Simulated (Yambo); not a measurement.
Ca3PN (anti-perovskite, space group Pm-3m, No. 221); a = b = c = 4.712 Å, α = β = γ = 90.00°. With the G0W0 scissor the direct gap on the mesh is 1.71 eV.

**Question.** Can the lowest exciton of this BSE run be trusted, and with what binding energy? (Yambo, LDA bands; 8×8×8 mesh, 3 valence and 6 conduction bands, static screening with 57 bands and a 3 Ry block, scissor 0.99 eV, Tamm-Dancoff.)

**Answer.** No. The lowest state covers only about 1 of the 512 k points, so the mesh doesn't resolve it: its energy and its distance from the direct gap are mesh artefacts. An extended exciton needs a far denser mesh. The scissor comes from a G0W0 run whose convergence isn't established. The cell is held in this high symmetry; tilts and polar distortions were not searched.

Geometry of the Materials Project entry, not relaxed at this level.
